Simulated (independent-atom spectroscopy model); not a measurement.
Nb₂O₅: calculated X-ray and electron spectroscopy data

Density 4.6 g/cm³ (nominal value); formula mass 266 g/mol; mass fractions Nb 69.9 %, O 30.1 %.

**Photon attenuation.** Mixture-rule values, computed from tabulated elemental coefficients (Elam et al. 2002): photoabsorption, coherent and incoherent scattering.

```csv
hν (keV),μ/ρ (cm²/g),half-value layer (mm),photo (%),coherent (%),incoherent (%)
5,373.3,0.00404,99.2,0.8,0.0
5.32,316.6,0.00476,99.1,0.9,0.0
15,19.23,0.0784,94.1,5.4,0.5
17.48,12.68,0.119,92.5,6.7,0.9
35.3,12.10,0.125,96.4,2.6,1.1
59.54,2.936,0.513,90.9,4.5,4.5
80,1.345,1.12,84.3,6.0,9.7
100,0.7712,1.95,76.5,7.0,16.5
217,0.1801,8.36,33.5,7.3,59.2
356,0.1104,13.7,13.4,4.6,82.0
```

**Photoelectron survey.** Simulated survey. Each area is atoms × Dirac-Hartree-Slater cross section × dipole angular factor (unpolarised light) × TPP-2M mean free path, with flat transmission and tabulated elemental binding energies, so there are no chemical shifts. The TPP-2M gap parameter is 3.4 eV. Listed are full shells bound by more than 14 eV, with kinetic energy above 150 eV and area above 1 % of the strongest (a doublet is listed only if both partners pass the cuts on binding and kinetic energy, and then whole if its stronger partner passes 1 %); Auger lines and the 2s levels of N, O and F are left out, and shallow levels are bands in real solids.

Conditions: photon energy 1486.7 eV, 54.7° between source and analyser.

Peaks as binding energy (eV) (assignment, relative intensity): 30.8 (Nb 4p3/2, 14.5), 32.6 (Nb 4p1/2, 7.5), 56.4 (Nb 4s, 7.5), 202.3 (Nb 3d5/2, 82.6), 205.0 (Nb 3d3/2, 56.8), 360.6 (Nb 3p3/2, 86.7), 376.1 (Nb 3p1/2, 43.9), 466.6 (Nb 3s, 32.7), 532.0 (O 1s, 100.0).

**X-ray optical constants.** Calculated from Henke scattering factors for independent atoms, n = 1 − δ + iβ; rough below about 100 eV and near edges. The attenuation length counts photoabsorption alone, and no critical angle is given where β exceeds 0.3 δ.

| hν (eV) | δ | β | attenuation length (μm) | critical angle (°) |
| --- | --- | --- | --- | --- |
| 91.84 | 4.736e-02 | 1.360e-02 | 0.0790 | 17.6 |
| 142 | 1.871e-02 | 4.259e-03 | 0.163 | 11.1 |
| 162 | 1.395e-02 | 3.038e-03 | 0.200 | 9.57 |
| 277 | 3.750e-03 | 3.353e-03 | 0.106 | – |
| 1170 | 5.851e-04 | 1.282e-04 | 0.658 | 1.96 |
| 1253.6 | 5.119e-04 | 1.013e-04 | 0.777 | 1.83 |
| 1486.7 | 3.603e-04 | 5.408e-05 | 1.23 | 1.54 |
| 2293.2 | 1.317e-04 | 1.162e-05 | 3.70 | 0.930 |
| 3010 | 9.101e-05 | 2.102e-05 | 1.56 | 0.773 |
| 4510.8 | 4.326e-05 | 4.919e-06 | 4.45 | 0.533 |
| 22162.9 | 1.761e-06 | 8.522e-08 | 52.2 | 0.108 |

The total electron density is 1.27 per Å³.

**X-ray fluorescence.** Calculated with the Sherman equation for a thick sample under monochromatic light: primary fluorescence only, ideal detector. Only a fixed set of main lines is modelled (Kα, Kβ; from Sc Lℓ, Lη, Lα, Lβ1-4,6,15, Lγ1-3; from Gd Mα and Mβ, which are rough), and Siegbahn partners within 80 eV are merged at their weighted mean. Lines under 1 keV or 0.3 % are left out.

Conditions: 22.163 keV photons, incidence 30°, take-off 60° from the surface.

| energy (keV) | assignment | relative intensity | depth (μm) |
| --- | --- | --- | --- |
| 2.166 | Nb Lα1,2 | 0.73 | 2.5 |
| 2.257 | Nb Lβ1 | 0.33 | 2.8 |
| 16.521 | Nb Kα2 | 52.2 | 22 |
| 16.615 | Nb Kα1 | 100.0 | 22 |
| 18.617 | Nb Kβ1,3 | 26.5 | 23 |
| 18.952 | Nb Kβ2 | 3.9 | 23 |

The depth is the 1/e sampling depth of each line in this geometry.
